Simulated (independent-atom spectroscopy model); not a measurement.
## Ion backscattering of Ba₂LuRuO₆

Material: Ba₂LuRuO₆, density 7.59 g/cm³ (from a cell in the Crystallography Open Database). Calculated for a thin film: kinematic factor at the mean atomic weight, Rutherford cross section in the laboratory frame with L'Ecuyer screening, area = atoms × cross section. Energy loss, isotope splitting and nuclear resonances are left out, resolution is ideal, and atoms about as light as the ion give no peak.

Input settings:

```yaml
task: "rbs"
elements: ["Ba", "Lu", "Ru", "O"]
counts: [2, 1, 1, 6]
density: 7.59   # g/cm^3
ion: "Li"
ion_energy: 3.0   # MeV
scattering_angle: 160   # deg
```

Conditions: 3 MeV ⁷Li ions, scattering angle 160°.

```
energy (keV)  assignment  relative intensity  kinematic factor  cross section (b/sr)
         482           O                 4.1            0.1607                0.0588
        2291          Ru                30.8            0.7636                  2.62
        2460          Ba               100.0            0.8201                  4.25
        2568          Lu                80.2            0.8559                  6.82
```
